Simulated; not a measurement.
CaO (rock salt, Fm-3m) under volume change, the unnamed program at the PBE level (PAW), scaled uniformly.

```
V (Å³/atom)  E − E(relaxed) (meV/atom)     P (GPa)  gap on the k-mesh (eV)
-----------  -------------------------  ----------  ----------------------
12.823                            44.5       12.21                    3.62
13.246                            18.7        7.47                    3.64
13.669                      (withheld)  (withheld)              (withheld)
14.092                             0.0        0.00                    3.66
14.514                      (withheld)  (withheld)              (withheld)
14.937                            15.1       -5.41                    3.66
15.360                            32.2       -7.53                    3.66
```

Problem. Fill in the missing entries.

Solution. 
- 14.514, E − E(relaxed) (meV/atom): 4.0
- 14.514, P (GPa): -2.92
- 14.514, gap on the k-mesh (eV): 3.66
- 13.669, E − E(relaxed) (meV/atom): 4.4
- 13.669, P (GPa): 3.43
- 13.669, gap on the k-mesh (eV): 3.65

Problem. What does a third-order Birch–Murnaghan fit give for V₀, B₀ and B′?

Solution. V₀ = 14.09 Å³/atom, B₀ = 105 GPa, B′ = 4.3.

The cell was relaxed with PBE under the symmetry of its start; phonons on a q-mesh show no instability.

Potentials: the later of the program's two PAW sets.
